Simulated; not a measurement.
## Calculated with an electronic-structure code: BaIF, vacancy hop by nudged elastic band

The command:

```bash
dft run input.yaml --threads 4 --pin off --max-ram 8192MiB --backend cpu --events-out ev --progress --plain --runs-dir out
```

Input:

```yaml
crystal:
  lattice:
    - [9.315322, 0.0, 0.0]
    - [0.0, 9.315322, 0.0]
    - [0.0, 0.0, 7.968263]
  atoms:
    - { symbol: Ba, position: [0.12414806, 0.12712821, 0.17404927] }
    - { symbol: Ba, position: [0.37594374, 0.37205302, 0.83078024] }
    - { symbol: I, position: [0.12518966, 0.13127217, 0.65076168] }
    - { symbol: I, position: [0.3746122, 0.37253258, 0.35261776] }
    - { symbol: F, position: [0.12500178, 0.37363401, -0.00185081] }
    - { symbol: Ba, position: [0.12693177, 0.62730284, 0.17163196] }
    - { symbol: Ba, position: [0.37952814, 0.87148487, 0.82585554] }
    - { symbol: I, position: [0.12665576, 0.62352863, 0.64759794] }
    - { symbol: I, position: [0.37520952, 0.87525365, 0.34891622] }
    - { symbol: F, position: [0.37750105, 0.62472813, 0.00298477] }
    - { symbol: F, position: [0.12969097, 0.8753657, 0.00065077] }
    - { symbol: Ba, position: [0.6218152, 0.12510962, 0.1697048] }
    - { symbol: Ba, position: [0.87666732, 0.37359506, 0.82924212] }
    - { symbol: I, position: [0.6257215, 0.12102914, 0.65187606] }
    - { symbol: I, position: [0.87128226, 0.37324431, 0.35032128] }
    - { symbol: F, position: [0.87912606, 0.12482404, -0.00033001] }
    - { symbol: F, position: [0.62512469, 0.37837187, -0.00075746] }
    - { symbol: Ba, position: [0.62529419, 0.62413026, 0.16944994] }
    - { symbol: Ba, position: [0.87524327, 0.87270846, 0.83041044] }
    - { symbol: I, position: [0.62595853, 0.62580319, 0.65310488] }
    - { symbol: I, position: [0.87006622, 0.8718567, 0.34631662] }
    - { symbol: F, position: [0.87327631, 0.62280521, -0.00143435] }
    - { symbol: F, position: [0.62067708, 0.87394016, -0.0012661] }
kpoints:
  mp_grid: { grid: [2, 2, 2] }
magnetization:
  spin_polarized: false
scf:
  occupations: { method: fermi_dirac, width: 0.05 }
hamiltonian:
  pseudopotentials: { kind: paw }
  xc: pbe
basis:
  ecutwfc: 420
neb:
  images: 3
  relax_end_points: true
  climbing: true
  f_tol: 0.1
  max_iterations: 40
  order_check: false
  final_atoms:
    - { symbol: Ba, position: [0.12414806, 0.12712821, 0.17404927] }
    - { symbol: Ba, position: [0.37594374, 0.37205302, 0.83078024] }
    - { symbol: I, position: [0.12518966, 0.13127217, 0.65076168] }
    - { symbol: I, position: [0.3746122, 0.37253258, 0.35261776] }
    - { symbol: F, position: [0.12500178, 0.37363401, -0.00185081] }
    - { symbol: Ba, position: [0.12693177, 0.62730284, 0.17163196] }
    - { symbol: Ba, position: [0.37952814, 0.87148487, 0.82585554] }
    - { symbol: I, position: [0.12665576, 0.62352863, 0.64759794] }
    - { symbol: I, position: [0.37520952, 0.87525365, 0.34891622] }
    - { symbol: F, position: [0.37750105, 0.62472813, 0.00298477] }
    - { symbol: F, position: [0.37701921, 1.12774722, -0.00052275] }
    - { symbol: Ba, position: [0.6218152, 0.12510962, 0.1697048] }
    - { symbol: Ba, position: [0.87666732, 0.37359506, 0.82924212] }
    - { symbol: I, position: [0.6257215, 0.12102914, 0.65187606] }
    - { symbol: I, position: [0.87128226, 0.37324431, 0.35032128] }
    - { symbol: F, position: [0.87912606, 0.12482404, -0.00033001] }
    - { symbol: F, position: [0.62512469, 0.37837187, -0.00075746] }
    - { symbol: Ba, position: [0.62529419, 0.62413026, 0.16944994] }
    - { symbol: Ba, position: [0.87524327, 0.87270846, 0.83041044] }
    - { symbol: I, position: [0.62595853, 0.62580319, 0.65310488] }
    - { symbol: I, position: [0.87006622, 0.8718567, 0.34631662] }
    - { symbol: F, position: [0.87327631, 0.62280521, -0.00143435] }
    - { symbol: F, position: [0.62067708, 0.87394016, -0.0012661] }
```

Origin of the cell: a database entry, scaled a little.

The cell is 2×2×1 cells of BaIF with one F taken out; atom 11 (F) hops into the empty site, 3.29 Å away before the end points are relaxed. All atoms were shaken by about 0.02 Å first.

Output (shortened):

```
Warning: neb: disabling space-group detection — the band's intermediate images generally break the endpoint symmetry, so no spatial operation reduces the k-mesh or symmetrises the density, ex […]
Pseudopotentials: kind: paw
Pseudopotential: Ba, paw, valence charge 10, recommended cutoff 420 eV (normal), Ba.paw
Pseudopotential: I, paw, valence charge 17, recommended cutoff 420 eV (normal), I.paw
Pseudopotential: F, paw, valence charge 7, recommended cutoff 420 eV (normal), F.paw
Functional definition: PBE
  exchange = pbe_x(kappa = kappa, mu = beta*pi^2/3)
  correlation = pbe_c(beta = beta)
parallel-image band execution: 3 concurrent image workers
NEB image 0
Crystal: 23 atoms, lattice volume = 691.448 Å³
Basis set: ecut = 420 eV, 13539 PW (Γ), exchange–correlation on 128×128×108 points (8 copies of the dense FFT grid, shifted against one another)
[… 9 lines left out …]
Initial density: superposition of atomic densities (neutral atoms: chi_scale 0, normalization atom), corrected by the library's trained network
Functional: x = pbe(κ = 0.804, μ = 0.219515), c = pbe(β = 0.066725)
SCF iter   1: F=—  HF=-113401.819680 eV  Δρ=2.19e-3  dr2=1.37e-1  defer=4
SCF iter   2: F=—  HF=-113401.802254 eV  Δρ=1.56e-3  dr2=6.56e-2  defer=110
SCF iter   3: F=—  HF=-113401.793421 eV  Δρ=2.05e-3  dr2=2.43e-2  defer=110
[… 3 lines left out …]
SCF iter   7: F=—  HF=-113401.786668 eV  Δρ=2.99e-5  dr2=4.36e-6  defer=147
SCF iter   8: F=—  HF=-113401.786668 eV  Δρ=1.31e-5  dr2=8.52e-7  defer=147
SCF iter   9: F=-113401.786668 eV  HF=-113401.786668 eV  Δρ=2.21e-6  dr2=4.28e-8
NEB iter   1: max|band force component| = 1.712e0 eV/Å  barrier→ = 1.7972 eV  barrier← = 1.7976 eV  Δτ_max = 0.1993 Å  (65 SCF iters)
NEB iter   2: max|band force component| = 6.274e-1 eV/Å  barrier→ = 1.3240 eV  barrier← = 1.3244 eV  Δτ_max = 0.1072 Å  (39 SCF iters)
NEB iter   3: max|band force component| = 1.139e-1 eV/Å  barrier→ = 1.2175 eV  barrier← = 1.2179 eV  CI = image 2  Δτ_max = 0.0366 Å  (39 SCF iters)
NEB iter   4: max|band force component| = 3.818e-2 eV/Å  barrier→ = 1.2058 eV  barrier← = 1.2062 eV  CI = image 2  Δτ_max = 0.0000 Å  (33 SCF iters)
--- NEB band (5 images, 4 band iterations, 176 SCF iterations, 50 more in tests of the images' electronic states and relaxations of end points) ---
  forward barrier  = 1.205778 eV
  backward barrier = 1.206175 eV
  lagrangian_above_aufbau_ev (what the smearing adds, to first order; not taken off the barriers): saddle image -0.027478 eV, end points -0.020718 and -0.021193 eV
  climbing image's point = of an order that was not read
  energies are F+E_penalty+E_count in eV, relative to image 0
  image     s (Å)  Δ vs image 0  max|band force component| (eV/Å)
      0    0.0000      0.000000                                 —
      1    0.8598      0.530413                          3.442e-2
  *   2    1.7196      1.205778                          3.818e-2
      3    2.5805      0.528869                          3.388e-2
      4    3.4415     -0.000397                                 —
```

The converged band:

```
image  path over all atoms (Å)  ΔF (eV)   F x      y  z (Å)
    0                     0.00    0.000  1.15   8.13   0.00
    1                     0.86    0.530  1.72   8.70   0.00
    2                     1.72    1.206  2.33   9.31   0.00
    3                     2.58    0.529  2.94   9.92   0.00
    4                     3.44    0.000  3.51  10.49   0.00
```

Highest image (2), forces in eV/Å:

```xyz
23
Lattice="9.315 0.000 0.000 0.000 9.315 0.000 0.000 0.000 7.968" Properties=species:S:1:pos:R:3:forces:R:3 pbc="T T T" image=2
Ba    1.057    1.268    1.608   -0.025    0.025    0.038
Ba    3.485    3.552    6.545   -0.014   -0.003   -0.010
I     1.137    1.188    5.160    0.005   -0.004   -0.015
I     3.538    3.473    2.770    0.007    0.000   -0.013
F     1.176    3.499    0.035    0.001    0.000   -0.015
Ba    1.176    5.754    1.423    0.014    0.003    0.010
Ba    3.604    8.037    6.361    0.025   -0.025   -0.038
I     1.123    5.833    5.199   -0.007    0.000    0.012
I     3.524    8.117    2.808   -0.005    0.005    0.015
F     3.485    5.806   -0.035   -0.002    0.000    0.015
F     2.330    9.311    0.000    0.000    0.000    0.000
Ba    5.887    1.150    1.423   -0.003   -0.014    0.011
Ba    8.159    3.482    6.633    0.029   -0.029    0.008
I     5.808    1.202    5.199    0.000    0.007    0.012
I     8.078    3.563    2.828   -0.006    0.006   -0.025
F     8.142    1.150    0.035   -0.001   -0.002   -0.015
F     5.808    3.473    0.000   -0.004   -0.004    0.000
Ba    5.818    5.823    1.334   -0.029    0.030   -0.007
Ba    8.090    8.156    6.546    0.003    0.014   -0.011
I     5.898    5.743    5.141    0.006   -0.006    0.025
I     8.168    8.103    2.769    0.000   -0.007   -0.012
F     8.168    5.832    0.000    0.004    0.004    0.000
F     5.835    8.156   -0.035    0.000    0.001    0.015
```

Barrier of this path: 1.21 eV forwards, 1.21 eV backwards, after 4 band iterations.

Caveats: no moments, though an odd count or open d shells may carry them; no spin-orbit coupling, though heavy elements are present; the k mesh is coarse if the cell is a metal; a small cell with a neutral vacancy and no spin, whose shape can make like sites unlike; the cell is held at a rescaled volume, and strain moves barriers; the hop was drawn among near neighbours and need not be the easiest path; few images and a loose tolerance, and neither the top nor the ends were tested for their order.

The run took 4.3 min on 4 threads of Intel(R) Xeon(R) 6975P-C (Granite Rapids), on a shared host, peak memory 4.1 GiB, from the program's own first density.
